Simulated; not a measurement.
InSe in space group C2/m (No. 12; In on 4i, Se on 4i) at seven volumes, r²SCAN+D4 (plane waves, PAW), shape and atoms relaxed at each. One row is withheld.

```csv
V (Å³/atom),P (GPa),gap on the k-mesh (eV)
24.791,?,?
25.608,1.32,1.16
26.426,0.57,1.34
27.243,0.00,1.41
28.060,-0.41,1.49
28.878,-0.72,1.49
29.695,-0.92,1.49
```

**Question.** Fit the shown pressures and predict the withheld one.

**Answer.** P = (3/2)B₀(x^(7/2) − x^(5/2))[1 + (3/4)(B′ − 4)(x − 1)] with x = (V₀/V)^(2/3). Least squares on the six rows gives V₀ = 27.248 Å³/atom, B₀ = 16.2 GPa, B′ = 9.10. At V = 24.791, x = 1.0650 and P = 2.31 GPa. The run itself gave 2.30 GPa.

**Question.** Do the same for the gap.

**Answer.** A parabola in y = ln(V/V₀) gives E_g = 1.42 + (2.7)y + (-23)y² eV; at y = -0.0945 that is 0.96 eV. The run gave 0.94 eV.

The first step of the workflow began from a Materials Project structure, measured or hypothetical; the Crystallography Open Database copy checked does not list it. It is not the phase usual at ambient conditions (space group No. 194). Symmetry was held in the r²SCAN+D4 relaxation; its stability against distortions is not shown here. Spin–orbit coupling is left out wherever it is not named.

Potentials: the later of the program's two PAW sets.
